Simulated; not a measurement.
LiNbO3:
```cif
data_Li6Nb6O18
_chemical_formula_sum 'Li6 Nb6 O18'
_space_group_name_H-M_alt 'R3c :H'
_space_group_IT_number 161
_space_group_name_Hall 'R 3 -2"c'
_cell_length_a 5.13422
_cell_length_b 5.13422
_cell_length_c 13.82664
_cell_angle_alpha 90.000
_cell_angle_beta 90.000
_cell_angle_gamma 120.000
loop_
_atom_site_label
_atom_site_type_symbol
_atom_site_symmetry_multiplicity
_atom_site_Wyckoff_symbol
_atom_site_fract_x
_atom_site_fract_y
_atom_site_fract_z
_atom_site_occupancy
Li1 Li 6 a 0.00000 0.00000 0.20674 1
Nb1 Nb 6 a 0.00000 0.00000 0.48909 1
O1 O 18 b 0.01070 0.37993 0.25826 1
```
(The calculation used a cell of 10 atoms; values per cell refer to that cell.)

Relaxed with PBEsol.

Q: Give the optical modes at the zone centre with their infrared activity from DFPT, plane-wave PAW PBEsol.

A: Transverse frequencies, without the LO–TO term; a row sums one degenerate level.

```
ω (cm⁻¹)  degeneracy  IR ((D/Å)²/amu)     activity  symmetry
--------  ----------  ---------------  -----------  --------
148                2            48.09           IR         E
212                1             0.00  IR-inactive        A2
219                2             4.35           IR         E
242                1            55.19           IR        A1
258                2            44.95           IR         E
270                1             0.05           IR        A1
287                1             0.00  IR-inactive        A2
313                2            21.65           IR         E
334                1             0.93           IR        A1
348                2            27.28           IR         E
360                2             0.34           IR         E
396                1             0.00  IR-inactive        A2
418                2             3.17           IR         E
441                1             0.00  IR-inactive        A2
567                2           116.43           IR         E
609                1            57.30           IR        A1
658                2             3.68           IR         E
875                1             0.00  IR-inactive        A2
```

Q: How high does the top mode go among those that the LO–TO term moves?

A: 845 cm⁻¹ for q along x, 845 cm⁻¹ for q along y, 837 cm⁻¹ for q along z.

The PBEsol relaxation kept the symmetry of its start; phonons on a q-mesh show no instability. The run is not spin-polarised.

Potentials: the earlier of the program's two PAW sets. The files were generated under PBE; for other functionals the program regenerates the frozen cores, and for LDA and PBEsol the local potential too.
